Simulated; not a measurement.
A geometry of SnO₂ away from equilibrium: step 2 of the relaxation of a generated trial cell of SnO2 in the polar-ZrO2 structure type. Method: PBEsol (plane waves to 420 eV, PAW, scalar-relativistic). Γ-centred k-mesh 4×4×4 on the run's cell (coarser than for final values), Fermi–Dirac smearing 0.05 eV. The plane waves were selected for a different cell earlier on the path.

```
CELL_PARAMETERS angstrom
      5.22858     0.00000     0.00000
      0.00000     5.00965     0.00000
      0.00000     0.00000     5.10068
ATOMIC_POSITIONS crystal
  Sn 0.03124 0.26218 0.25202
  Sn 0.96876 0.73782 0.75202
  Sn 0.53124 0.73782 0.25202
  Sn 0.46876 0.26218 0.75202
  O  0.36377 0.07262 0.10825
  O  0.63623 0.92738 0.60825
  O  0.86377 0.92738 0.10825
  O  0.13623 0.07262 0.60825
  O  0.22731 0.53535 0.99573
  O  0.77269 0.46465 0.49573
  O  0.72731 0.46465 0.99573
  O  0.27269 0.53535 0.49573
```

Question: Give the Cartesian forces on all atoms (eV/Å).

Answer: 
```tsv
atom	Fx	Fy	Fz
Sn1	0.13	0.18	0.31
Sn2	-0.13	-0.18	0.31
Sn3	0.13	-0.18	0.31
Sn4	-0.13	0.18	0.31
O5	0.00	-0.18	0.08
O6	0.00	0.18	0.08
O7	0.00	0.18	0.08
O8	0.00	-0.18	0.08
O9	-0.15	0.04	-0.39
O10	0.15	-0.04	-0.39
O11	-0.15	-0.04	-0.39
O12	0.15	0.04	-0.39
```

The path ends in Pbcn (No. 60). No spin polarisation in the result.

The run could not lose the symmetry of its start.

The first start was generated by placing the elements on the sites of a structure type. Materials Project lists a structure of SnO2 in the same space group, Pbcn (No. 60); the sites were not compared with it, nor with measured phases. Known forms of SnO2 include space group No. 136.
